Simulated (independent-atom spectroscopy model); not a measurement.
# X-ray reflectivity of Ni / GaAs / SiO₂

Model calculation of the specular X-ray reflectivity by Parratt recursion with Névot-Croce roughness and Henke factors; no beam divergence or background; θ is the grazing angle of incidence, not 2θ. Photon energy 8047.8 eV; layers from the top.

```
layer  density (g/cm³)  thickness (nm)  roughness of its top (nm)
   Ni             8.65              39                        0.1
 GaAs             5.27            10.4                       0.14
 SiO₂              2.2       substrate                       0.83
```

(θ (°), log₁₀ R): (0.070, 0.00), (0.090, 0.00), (0.110, -0.01), (0.130, -0.01), (0.150, -0.01), (0.170, -0.01), (0.190, -0.01), (0.210, -0.01), (0.230, -0.01), (0.250, -0.01), (0.270, -0.02), (0.290, -0.02), (0.310, -0.02), (0.330, -0.03), (0.350, -0.04), (0.370, -0.05), (0.390, -0.11), (0.410, -0.71), (0.430, -0.53), (0.450, -1.12), (0.470, -1.03), (0.490, -0.86), (0.510, -1.47), (0.530, -1.62), (0.550, -1.16), (0.570, -1.36), (0.590, -2.15), (0.610, -1.81), (0.630, -1.57), (0.650, -1.73), (0.670, -2.09), (0.690, -2.20), (0.710, -2.09), (0.730, -2.01), (0.750, -2.01), (0.770, -2.24), (0.790, -2.68), (0.810, -2.41), (0.830, -2.10), (0.850, -2.15), (0.870, -2.60), (0.890, -3.12), (0.910, -2.46), (0.930, -2.26), (0.950, -2.43), (0.970, -2.96), (0.990, -3.10), (1.010, -2.67), (1.030, -2.56), (1.050, -2.70), (1.070, -2.99), (1.090, -3.17), (1.110, -3.04), (1.130, -2.87), (1.150, -2.81), (1.170, -2.93), (1.190, -3.29), (1.210, -3.47), (1.230, -3.06), (1.250, -2.87)

The reflectivity stays below one half from 0.41° on. Away from its ends the grid shows 10 minima deeper than 0.02 in log₁₀ R, and log₁₀ R is -2.9 at 1.25°.
